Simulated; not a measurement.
Here is the system:

MgInGaO₄:
```xyz
7
Lattice="1.6720 0.9653 8.4327 -1.6720 0.9653 8.4327 0.0000 -1.9307 8.4327" Properties=species:S:1:pos:R:3 pbc="T T T"
In     0.0000     0.0000    25.2470
Ga     0.0000     0.0000     5.3727
Mg     0.0000     0.0000    19.8458
O      0.0000     0.0000     3.4175
O      0.0000     0.0000    22.1621
O      0.0000     0.0000     7.3005
O      0.0000     0.0000    17.8474
```

This is the PBEsol-relaxed structure. x, y and z are the axes in which the lattice vectors are written.

Q: All from PBEsol (plane waves, PAW), unless another level is named. Estimate the Hill bulk and shear moduli.

A: 159 and 61.0 GPa.

Q: Next, the piezoelectric stress constants (proper, relaxed ions, C/m²)?

A: e15 = e24 = 0.19, e16 = e21 = -0.22, e22 = 0.22, e31 = e32 = 0.24, e33 = -0.83.

Space group R3m. The cell is a constructed one: a structure type filled with these elements; neither database checked (COD, Materials Project) lists it. Its standing as an ambient phase is unchecked. Symmetry was held in the PBEsol relaxation; of distortions, only those at the zone centre were tested.

Potentials: the earlier of the program's two PAW sets. The files were generated under PBE; for other functionals the program regenerates the frozen cores, and for LDA and PBEsol the local potential too.
